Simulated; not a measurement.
**Settings and field gradients in NbAgSe₂O₇**

Cell: a measured structure from the Crystallography Open Database (COD), its atoms then relaxed with PBE in this cell.

Space group Cmcm (No. 63); a = 10.8130, b = 7.7920, c = 7.3630 Å.

```csv
site,Wyckoff,site symmetry,x,y,z
Nb,4a,2/m..,0.0000,0.0000,0.5000
Ag,4b,2/m..,0.5000,0.0000,0.0000
Se,8g,..m,0.2887,0.7647,0.2500
O9,8g,..m,0.3546,0.9607,0.2500
O13,16h,1,0.3687,0.6711,0.4353
O21,4c,m2m,0.5000,0.5798,0.7500
```

One atom of each set is listed; the run and its k-mesh use a cell of 22 atoms with edges of 6.66, 6.66, 7.36 Å.

Reference run. Level of theory: DFT, PBE, plane waves and PAW, scalar-relativistic, 420 eV cutoff, Γ-centred 4×4×3 k-points, Fermi–Dirac smearing 0.02 eV.

It gives V_zz (10²¹ V/m²) Se -35.0 (η 0.40), O9 12.60 (η 0.22), Nb -11.70 (η 0.03), among others. Each of these runs changes the input as listed (caps on SCF iterations aside):

A. scf.n_extra_bands: not typed → 16
B. hamiltonian.pseudopotentials: {kind: paw} → {kind: paw, source: dft}; scf.mixing.preconditioner: not typed → kerker_dos
C. basis.xc_grid: not typed → 3; scf.n_extra_bands: not typed → 8; scf.occupations.method: fermi_dirac → gaussian; scf.occupations.width: 0.02 → 0.3
D. scf.occupations.width: 0.02 → not typed; scf.occupations.method: fermi_dirac → tetrahedron

Problem. Which of these changes matter for the gradients?

Solution. 

```tsv
run	Se V_zz (η)	O9 V_zz (η)	Nb V_zz (η)	largest change of a gradient tensor, all atoms	note
A	-35.0 (0.40)	12.60 (0.22)	-11.70 (0.03)	0.00	converged
B	-35.7 (0.41)	12.50 (0.22)	-12.01 (0.03)	0.88	converged; another set of PAW files; cutoff taken 930 eV
C	-35.0 (0.40)	12.60 (0.22)	-11.70 (0.03)	0.00	converged
D	-35.0 (0.40)	12.60 (0.22)	-11.70 (0.03)	0.00	converged
```

Run B moves them most, on Se (V_zz from -35.0 to -35.7); against its own size the tensor moves most on Ag among sites above 0.3 (by 0.63, V_zz from 11.00 to 11.63).

In run B the shift comes from hamiltonian.pseudopotentials: the other keys steer the path to self-consistency or leave the density as it is.

On the reference run: Without spin–orbit coupling (the program notes it for Ag and Nb) the gradients can shift by some per cent, and by up to a factor of two, as the program warns.

Time and hardware: 5 timed runs behind this (inputs of 22 atoms) needed 73 s to 5.2 min of wall time each (median 81 s), on one thread of AMD EPYC 7R43 (Zen 3). Launch command: `dft run input.yaml --threads 1 --pin off --max-ram 3072MiB --backend cpu --events-out ev --progress --plain --runs-dir out`. The hosts were shared, so the times are rough. The program was a development build.
